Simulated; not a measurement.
Crystals of one structure type (bcc (W type)), relaxed and computed with DFT-LDA with PAW potentials.

```csv
crystal,a (Å),spin order and moments (μB)
Li,3.362,not spin-polarised
K,5.046,not spin-polarised
Ca,4.217,not spin-polarised
Cr,2.788,moments vanished
Fe,?,?
Cs,5.759,not spin-polarised
Ta,3.253,not spin-polarised
W,3.136,not spin-polarised
```

Complete the blanks.


- Fe, a (Å): 2.751
- Fe, spin order and moments (μB): ferromagnetic; net 2.01 per atom; largest site about 2.1

Spin orders computed, not proven ground states: Fe, bcc (W type) ferromagnetic. Not the usual ambient phase: Ca, bcc (W type). Relaxed far from the usual cell of the phase: Cs, bcc (W type). Began spin-polarised and lost the moments: Cr, bcc (W type). All cells were relaxed under the symmetry of their starts (and spin orders); stability against distortions was not tested throughout. Rows with no word on spin ran without spin polarisation. Scalar-relativistic: spin–orbit coupling is off unless named, which matters more the heavier the elements.

Potentials: the later of the program's two PAW sets.
